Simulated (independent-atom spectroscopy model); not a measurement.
Calculated for a thin film: kinematic factor at the mean atomic weight, Rutherford cross section in the laboratory frame with L'Ecuyer screening, area = atoms × cross section. Energy loss, isotope splitting and nuclear resonances are left out, resolution is ideal, and atoms about as light as the ion give no peak. Conditions: 2 MeV ⁴He ions, scattering angle 170°.

**Question.** Which composition gives this spectrum?

```tsv
energy (keV)	relative intensity
1568	91.8
1791	100.0
```

In this model the signal per atom, relative to the largest, is 0.250 for the peak at 1568, 1.00 for the peak at 1791.

A. NdZn₃
B. NdZn₂
C. NdZn₅
D. Nd₃Zn₁₁

**Answer.** D. Assignments: 1568 Zn, 1791 Nd. Intensity over signal per atom gives Zn 91.8/0.250 ≈ 370, Nd 100.0/1.00 ≈ 100, in the ratio 11 : 3.
